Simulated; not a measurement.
## How far is this Ga₃BAs₄ from the hull?

Computed with an electronic-structure code, DFT PBE, scalar-relativistic, plane waves, PAW. Settings: cutoff 420 eV, Γ-centred meshes spaced at most about 0.3 Å⁻¹ (2π included), Gaussian smearing. No spin polarisation.

Energies over the elements count from the elements' standard structures at the same level, with no fitted energy shifts.

All energies are static (0 K, no zero-point motion). The reference form of As is held partly by dispersion forces, which this level lacks.

The competitors are the elements and 4 reference phases of this chemical system (from databases or known types: B6As, BAs, Ga3As, GaAs), relaxed at the same level; other known phases may be missing.

The candidate was reached from: Ga and B ordered on zinc blende sites.

```
Ga B As
1.0
     3.89340    0.00000    0.00000
     0.00000    3.90115    5.55081
     0.00000   -3.90115    5.55081
Ga B As
3 1 4
Direct
  0.50000 0.00025 0.50108
  0.50000 0.50108 0.00025
  0.00000 0.49863 0.49863
  0.00000 0.99696 0.99696
  0.50000 0.10694 0.10694
  0.00000 0.11289 0.65878
  0.00000 0.65878 0.11289
  0.50000 0.62449 0.62449
```

Question: Is it stable, and against what?

Answer: Not stable. Its formation energy is -0.129 eV/atom. The lowest competing mixture at this composition is this:

```csv
phase,space group,source,share of atoms,ΔE_f (eV/atom)
As,-,element,0.1042,-0.0010
B6As,R-3m (No. 166),Materials Project,0.1458,-0.174
GaAs,F-43m (No. 216),COD,0.7500,-0.352
```

The lowest database cell of As (-0.0010) lies slightly below the reference, hence the non-zero entry.

The mixture lies at -0.289 eV/atom, and the candidate lies 160 meV/atom above it (161 meV/atom from unrounded values). The candidate matches no cell in the subsets of the Crystallography Open Database and the Materials Project at hand. It is metastable at best. Whether it is a true minimum wasn't tested by phonons.
